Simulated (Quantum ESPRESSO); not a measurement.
Field gradients of PbF4 from PBE PAW (JTH datasets; density from pw.x of a modified build of Quantum ESPRESSO, gradients reconstructed from it by a script), 22.5 Ha, k-mesh 7×7×7 through Γ:

```xyz
5
Lattice="-2.1467 2.1467 3.9330 2.1467 -2.1467 3.9330 2.1467 2.1467 -3.9330" Properties=species:S:1:pos:R:3 pbc="T T T"
Pb     0.0000     0.0000     0.0000
F      0.0000     0.0000     5.8850
F      0.0000     0.0000     1.9811
F      0.0000     2.1467     0.0000
F      2.1467     0.0000     0.0000
```
Geometry: a computed entry of the Materials Project; it was not checked against measured cells. It is PbF4 in I4/mmm; whether this form has been observed was not checked. Stability against distortions was not tested. Forces on the atoms reach 0.28 eV/Å at this level.

Vzz is the sum of three terms, each taken along its main axis: the smooth valence density, the ions (nucleus and frozen core) with the augmentation charges of all other spheres, and the all-electron minus smooth density in the atom's own sphere. The split hangs on the datasets.  Cores are frozen. Against all-electron runs on small test molecules, this scheme's |Vzz| missed by −6 to +4 % (−29 % in KF) on F. Pb had no test against all-electron runs. Spin–orbit coupling is left out, a limit on Pb.

```
site             smooth valence density  ions and other spheres  own sphere  Vzz (a.u.)
---------------  ----------------------  ----------------------  ----------  ----------
Pb (atom 1)                      -0.103                   0.090  (withheld)  (withheld)
F1 (atoms 2, 3)                   0.206                   0.222  (withheld)  (withheld)
F2 (atoms 4, 5)                   0.021                   0.334  (withheld)  (withheld)
```

Complete the blanks.


- Pb (atom 1), own sphere: -4.458
- Pb (atom 1), Vzz (a.u.): -4.471
- F1 (atoms 2, 3), own sphere: 2.009
- F1 (atoms 2, 3), Vzz (a.u.): 2.437
- F2 (atoms 4, 5), own sphere: 1.639
- F2 (atoms 4, 5), Vzz (a.u.): 1.993
